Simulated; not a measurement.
```cif
data_AsB
_chemical_formula_sum 'B1 As1'
_space_group_name_H-M_alt 'Pm-3m'
_space_group_IT_number 221
_space_group_name_Hall '-P 4 2 3'
_cell_length_a 2.93761
_cell_length_b 2.93761
_cell_length_c 2.93761
_cell_angle_alpha 90.000
_cell_angle_beta 90.000
_cell_angle_gamma 90.000
loop_
_atom_site_label
_atom_site_type_symbol
_atom_site_symmetry_multiplicity
_atom_site_Wyckoff_symbol
_atom_site_fract_x
_atom_site_fract_y
_atom_site_fract_z
_atom_site_occupancy
B1 B 1 a 0.00000 0.00000 0.00000 1
As1 As 1 b 0.50000 0.50000 0.50000 1
```

Problem. Decompose the zone-centre vibrations into irreducible representations and say which are IR or Raman active.

Solution. Point group m-3m, 2 atoms in the primitive cell, 6 modes. Γ = 2T1u. Acoustic: T1u. IR active: T1u. Raman active: none. Silent: none. (Labels as in phonopy's character tables, standard setting.)

Problem. State what symmetry allows for the dielectric, piezoelectric and elastic tensors.

Solution. 
```
Property                                                                               Result
------------------------  -------------------------------------------------------------------
Point group                                                                              m-3m
Centre of inversion                                                                       yes
Chiral (Sohncke) group                                                                     no
Spontaneous polarisation                                                            forbidden
Dielectric tensor                                       1 independent; non-zero ε11, ε22, ε33
Piezoelectric tensor                                                                 all zero
Elastic tensor            3 independent; non-zero C11, C12, C13, C22, C23, C33, C44, C55, C66
```

(Cartesian frame: a along x, b in the xy plane; Voigt indices.)

Relaxed structure: r2SCAN, not spin-polarised, no dispersion term. The cell is a decorated prototype, which may or may not be a known phase. By spglib and pymatgen, symprec 0.01 Å.
